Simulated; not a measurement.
The relaxed structure here is a generated cell of W: the first start was made by placing the elements on the sites of a structure type, and the end was not matched to a known phase here, so it may be hypothetical. Known forms of W include space group No. 229.

The end point of a relaxation of W. Calculation: PBE (plane waves to 420 eV, PAW, scalar-relativistic).

```cif
data_W3
_chemical_formula_sum 'W3'
_space_group_name_H-M_alt 'P 1'
_space_group_IT_number 1
_cell_length_a 7.54721
_cell_length_b 7.54721
_cell_length_c 7.54721
_cell_angle_alpha 21.256
_cell_angle_beta 21.256
_cell_angle_gamma 21.256
loop_
_space_group_symop_operation_xyz
  'x, y, z'
loop_
_atom_site_label
_atom_site_type_symbol
_atom_site_fract_x
_atom_site_fract_y
_atom_site_fract_z
_atom_site_occupancy
W1 W 0.00000 0.00000 0.00000 1
W2 W 0.22244 0.22244 0.22244 1
W3 W 0.77756 0.77756 0.77756 1
```

Problem. Find the space group and the Wyckoff positions (tolerance 0.01 Å).

Solution. Space group R-3m, hexagonal axes (No. 166); a = b = 2.784 Å, c = 22.122 Å, α = β = 90.00°, γ = 120.00°

```json
[
 {"atom": "W", "site": "3a", "symmetry": "-3m", "x": "0.0000", "y": "0.0000", "z": "0.0000"},
 {"atom": "W", "site": "6c", "symmetry": "3m", "x": "0.0000", "y": "0.0000", "z": "0.2224"}
]
```

This is the AFLOW prototype A_hR3_166_ac (C19, as in Sm).

Problem. Give the shortest distances between elements (the closest pairs, up to four, under 3.6 Å).

Solution. W–W 2.78 Å.

| Property | Result |
|---|---|
| Volume per atom | 16.50 Å³ |
| Band gap | zero (metallic) |
| Density of states at the Fermi level | about 1.1 states/eV/atom (0.05 eV Fermi–Dirac broadening, 19×19×19 k-mesh) |

No spin polarisation in the result.

The run could not lower the symmetry of its start; a shaken copy of this end point relaxes with PBE to Im-3m (No. 229), 0.49 eV/atom lower.
